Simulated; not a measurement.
Ag in space group Fd-3m (No. 227; Ag on 8a, Ag on 16d) at seven volumes, plane-wave PAW PBEsol, scaled uniformly. One row is withheld.

```
V (Å³/atom)  P (GPa)
-----------  -------
16.271             ?
16.807          7.50
17.343          3.38
17.880          0.00
18.416         -2.77
18.953         -5.04
19.489         -6.89
```

Fit the shown pressures and predict the withheld one.

P = (3/2)B₀(x^(7/2) − x^(5/2))[1 + (3/4)(B′ − 4)(x − 1)] with x = (V₀/V)^(2/3). Least squares on the six rows gives V₀ = 17.880 Å³/atom, B₀ = 102 GPa, B′ = 5.62. At V = 16.271, x = 1.0649 and P = 12.53 GPa. The run itself gave 12.52 GPa.

The start of the workflow was typed in or built on a structure type; neither database checked (COD, Materials Project) lists it. It is not the phase usual at ambient conditions (space group No. 225). The PBEsol relaxation kept the symmetry of its start. At this level the phase is dynamically unstable (imaginary phonons). The run is not spin-polarised.

Potentials: the earlier of the program's two PAW sets. The files were generated under PBE; for other functionals the program regenerates the frozen cores, and for LDA and PBEsol the local potential too.
